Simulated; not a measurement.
An input:

Input:
```yaml
crystal:
  lattice:
    - [11.791964, 0.0, 0.0]
    - [0.0, 4.099594, 0.0]
    - [0.0, 0.0, 4.842927]
  atoms:
    - { symbol: Sn, position: [0.1221, 0.25, 0.1277] }
    - { symbol: Sn, position: [0.3779, 0.75, 0.6277] }
    - { symbol: Sn, position: [0.8779, 0.75, 0.8723] }
    - { symbol: Sn, position: [0.6221, 0.25, 0.3723] }
    - { symbol: Se, position: [0.8495, 0.25, 0.5023] }
    - { symbol: Se, position: [0.6505, 0.75, 0.0023] }
    - { symbol: Se, position: [0.1505, 0.75, 0.4977] }
    - { symbol: Se, position: [0.3495, 0.25, 0.9977] }
kpoints:
  mp_grid: { grid: [2, 6, 5] }
hamiltonian:
  xc: r2scan
  dispersion: d4
  pseudopotentials: { kind: paw }
scf:
  occupations: { method: gaussian, width: 0.05 }
relax:
  f_tol: 0.02
  max_steps: 150
  cell: {}
output: { eigenvalues: true }
```

### Question
How many symmetry operations and irreducible k-points will the run report?

### Answer
8 operations, 24 of 60 k-points.

### Question
With a cutoff of 500 eV, how many plane waves at Γ?

### Answer
5973.

It took very roughly 7 core-minutes on shared server cores.

Space group Pnma. The cell was relaxed with r²SCAN+D4 under the symmetry of its start. Scalar-relativistic: spin–orbit coupling is off unless named, which matters more the heavier the elements.

Potentials: the later of the program's two PAW sets.

The program is a plane-wave DFT code.
